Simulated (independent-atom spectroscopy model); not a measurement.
## Nb₃Ga: calculated X-ray and electron spectroscopy data

Density 8.404 g/cm³ (from a cell in the Crystallography Open Database); formula mass 348 g/mol; mass fractions Nb 80.0 %, Ga 20.0 %.

**X-ray fluorescence.** Simulated primary fluorescence of a thick homogeneous sample (Sherman equation, xraylib cascade cross sections); no secondary enhancement or detector response. Only a fixed set of main lines is modelled (Kα, Kβ; from Sc Lℓ, Lη, Lα, Lβ1-4,6,15, Lγ1-3; from Gd Mα and Mβ, which are rough), and Siegbahn partners within 80 eV are merged at their weighted mean. Lines under 1 keV or 0.3 % are left out.

Conditions: 59.54 keV photons, incidence 90°, take-off 30° from the surface.

```csv
energy (keV),assignment,relative intensity,depth (μm)
9.243,"Ga Kα1,2",4.2,6.6
10.263,"Ga Kβ1,3",0.78,8.7
16.521,Nb Kα2,51.6,19
16.615,Nb Kα1,100.0,19
18.617,"Nb Kβ1,3",33.7,26
18.952,Nb Kβ2,5.2,27
```

The depth is the 1/e sampling depth of each line in this geometry.

**Electron mean free paths.** Computed with TPP-2M (inelastic) and free-atom Dirac partial waves (elastic, transport); the effective attenuation length for overlayers is L = λ(1 − 0.738 ω) with albedo ω = λ/(λ + λ_tr). The TPP-2M gap parameter is set to 0, which shortens the paths if the solid is an insulator. Both formulas are extrapolated above 2 keV.

TPP-2M valence count per formula unit: 18; free-electron plasmon energy 19.0 eV.

```csv
energy (eV),inelastic λ (nm),elastic (nm),transport (nm),albedo,attenuation length (nm)
300,0.833,0.382,1.22,0.407,0.583
411,1.02,0.450,1.58,0.391,0.723
1000,1.91,0.716,3.96,0.325,1.45
1200,2.19,0.790,4.97,0.306,1.70
2000,3.26,1.05,9.63,0.253,2.65
6670,8.68,2.22,55.6,0.135,7.81
8000,10.1,2.51,73.5,0.121,9.20
10000,12.2,2.91,104,0.105,11.2
```

**Photoelectron survey.** Simulated without chemical shifts from Dirac-Slater cross sections, dipole angular factors and TPP-2M paths; analyser transmission is flat. The TPP-2M gap parameter is set to 0, which shortens the paths if the solid is an insulator. At this photon energy non-dipole terms are ignored and TPP-2M is extrapolated. Listed are full shells bound by more than 14 eV, with kinetic energy above 150 eV and area above 1 % of the strongest (a doublet is listed only if both partners pass the cuts on binding and kinetic energy, and then whole if its stronger partner passes 1 %); Auger lines and the 2s levels of N, O and F are left out, and shallow levels are bands in real solids.

Conditions: photon energy 9251.7 eV, 54.7° between source and analyser.

| binding energy (eV) | assignment | relative intensity |
| --- | --- | --- |
| 30.8 | Nb 4p3/2 | 2.7 |
| 32.6 | Nb 4p1/2 | 1.5 |
| 56.4 | Nb 4s | 3.7 |
| 100.0 | Ga 3p3/2 | 1.4 |
| 103.5 | Ga 3p1/2 | 0.78 |
| 159.5 | Ga 3s | 2.8 |
| 202.3 | Nb 3d5/2 | 2.4 |
| 205.0 | Nb 3d3/2 | 1.7 |
| 360.6 | Nb 3p3/2 | 18.8 |
| 376.1 | Nb 3p1/2 | 10.6 |
| 466.6 | Nb 3s | 21.4 |
| 1116.4 | Ga 2p3/2 | 9.6 |
| 1143.2 | Ga 2p1/2 | 5.3 |
| 1299.0 | Ga 2s | 16.7 |
| 2371.0 | Nb 2p3/2 | 100.0 |
| 2465.0 | Nb 2p1/2 | 56.3 |
| 2698.0 | Nb 2s | 94.7 |

**Core-loss edges.** Calculated core-loss signals from Born partial cross sections, each subshell integrated from its own tabulated edge; fine structure, white lines and giant resonances are missing. Listed are K, p, d and f edges from 35 to 3200 eV; where a pair is split by more than 0.35 of the window only the lower edge is given, and overlap of windows is ignored.

Conditions: 300 keV beam, collection semi-angle 10 mrad, window 200 eV.

| edge (eV) | assignment | relative intensity | cross section (b) |
| --- | --- | --- | --- |
| 100 | Ga M2,3 | 13.2 | 19800 |
| 202 | Nb M4,5 | 100.0 | 49800 |
| 361 | Nb M2,3 | 10.4 | 5190 |
| 1116 | Ga L2,3 | 0.90 | 1350 |
| 2371 | Nb L3 | 0.25 | 124 |
